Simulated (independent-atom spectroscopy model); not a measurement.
## Photoelectron survey of ZrBi₂

Material: ZrBi₂, density 10.321 g/cm³ (from a DFT-relaxed cell). Simulated survey. Each area is atoms × Dirac-Hartree-Slater cross section × dipole angular factor (unpolarised light) × TPP-2M mean free path, with flat transmission and tabulated elemental binding energies, so there are no chemical shifts. The TPP-2M gap parameter is set to 0, which shortens the paths if the solid is an insulator. Listed are full shells bound by more than 14 eV, with kinetic energy above 150 eV and area above 1 % of the strongest (a doublet is listed only if both partners pass the cuts on binding and kinetic energy, and then whole if its stronger partner passes 1 %); Auger lines and the 2s levels of N, O and F are left out, and shallow levels are bands in real solids.

Conditions: photon energy 1486.7 eV, 45° between source and analyser.

```
binding energy (eV)  assignment  relative intensity
               23.8    Bi 5d5/2                13.2
               26.9    Bi 5d3/2                 9.4
               27.1    Zr 4p3/2                 2.4
               28.5    Zr 4p1/2                 1.3
               50.6       Zr 4s                 1.2
               92.6    Bi 5p3/2                 9.9
              119.0    Bi 5p1/2                 3.7
              157.0    Bi 4f7/2               100.0
              159.3       Bi 5s                 3.6
              162.3    Bi 4f5/2                78.4
              178.8    Zr 3d5/2                14.4
              181.1    Zr 3d3/2                 9.9
              329.8    Zr 3p3/2                15.4
              343.5    Zr 3p1/2                 7.8
              430.3       Zr 3s                 5.6
              440.1    Bi 4d5/2                80.4
              464.0    Bi 4d3/2                54.8
              678.8    Bi 4p3/2                32.0
              805.2    Bi 4p1/2                 9.1
              939.0       Bi 4s                 6.9
```

Task: How do the shares of the listed intensity compare with the atomic fractions?

Result: Bi: 87.4 % of the intensity, 66.7 % of the atoms; Zr: 12.6 % of the intensity, 33.3 % of the atoms. Subshell cross sections and mean free paths differ from peak to peak.
